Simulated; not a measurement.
PtAs$_{2}$ (space group Pa-3)

```yaml
crystal:
  lattice:
    - [6.05844, 0.00000, 0.00000]
    - [0.00000, 6.05844, 0.00000]
    - [0.00000, 0.00000, 6.05844]
  atoms:
    - { symbol: As, position: [0.38339, 0.38339, 0.38339] }
    - { symbol: As, position: [0.61661, 0.61661, 0.61661] }
    - { symbol: As, position: [0.11661, 0.61661, 0.88339] }
    - { symbol: As, position: [0.88339, 0.38339, 0.11661] }
    - { symbol: As, position: [0.88339, 0.11661, 0.61661] }
    - { symbol: As, position: [0.11661, 0.88339, 0.38339] }
    - { symbol: As, position: [0.61661, 0.88339, 0.11661] }
    - { symbol: As, position: [0.38339, 0.11661, 0.88339] }
    - { symbol: Pt, position: [0.00000, 0.00000, 0.00000] }
    - { symbol: Pt, position: [0.50000, 0.00000, 0.50000] }
    - { symbol: Pt, position: [0.50000, 0.50000, 0.00000] }
    - { symbol: Pt, position: [0.00000, 0.50000, 0.50000] }
```

The atoms are displaced by Q × the pattern below (from a DFPT mode at Γ, largest move 1; Q in Å), at fixed cell. It is one choice among 3 degenerate patterns.

```json
[
 {"atom": "As1", "x": "-0.378", "y": "-0.515", "z": "0.770"},
 {"atom": "As2", "x": "-0.378", "y": "-0.515", "z": "0.770"},
 {"atom": "As3", "x": "-0.378", "y": "-0.515", "z": "-0.770"},
 {"atom": "As4", "x": "-0.378", "y": "-0.515", "z": "-0.770"},
 {"atom": "As5", "x": "-0.378", "y": "0.515", "z": "-0.770"},
 {"atom": "As6", "x": "-0.378", "y": "0.515", "z": "-0.770"},
 {"atom": "As7", "x": "-0.378", "y": "0.515", "z": "0.770"},
 {"atom": "As8", "x": "-0.378", "y": "0.515", "z": "0.770"},
 {"atom": "Pt9", "x": "0.290", "y": "0.053", "z": "0.422"},
 {"atom": "Pt10", "x": "0.290", "y": "0.053", "z": "-0.422"},
 {"atom": "Pt11", "x": "0.290", "y": "-0.053", "z": "-0.422"},
 {"atom": "Pt12", "x": "0.290", "y": "-0.053", "z": "0.422"}
]
```

The numbers are results of PBE (plane waves to 420 eV, PAW, scalar-relativistic), not measurements. k mesh 5×5×5 (Γ-centred), Fermi-Dirac smearing 0.05 eV. Energies are smeared free energies. As the smearing reaches across the gap at some points, energies and forces of such displacements shift with the k mesh and the smearing. PtAs2 is run without spin polarisation. PtAs2 was relaxed with its symmetry unable to fall. Spin-orbit coupling is left out, though Pt is heavy. ΔE is measured from the undisplaced structure. The last digit holds for this mesh only.

| Q (Å) | ΔE (meV/cell) |
|---|---|
| -0.2800 | withheld |
| -0.2333 | 4277.0 |
| -0.1867 | 2665.0 |
| -0.1400 | 1468.8 |
| -0.0933 | 643.5 |
| -0.0467 | 159.5 |
| 0.0000 | 0.0 |
| 0.0467 | 159.5 |
| 0.0933 | 643.5 |
| 0.1400 | 1468.8 |
| 0.1867 | 2665.0 |
| 0.2333 | 4277.0 |
| 0.2800 | withheld |

Task: Fit an even polynomial form (powers 2, 4, 6) to the given rows and predict ΔE at Q = 0.2800.

Result: Least squares on the 11 given rows: ΔE = (73150)·Q² + (86380)·Q⁴ + (247100)·Q⁶, in meV/cell with Q in Å; root-mean-square residual 0.23 meV/cell. At 0.2800 the fit gives 6385.0 meV/cell; the calculation gives 6369.9 meV/cell, so the extrapolation is off by 15.1 (+0.2 %). The quadratic term alone would give 5735.0 meV/cell.

(A displaced cell: forces are minus the slopes of the energy, force constants its curvatures, and phonons follow from these.)
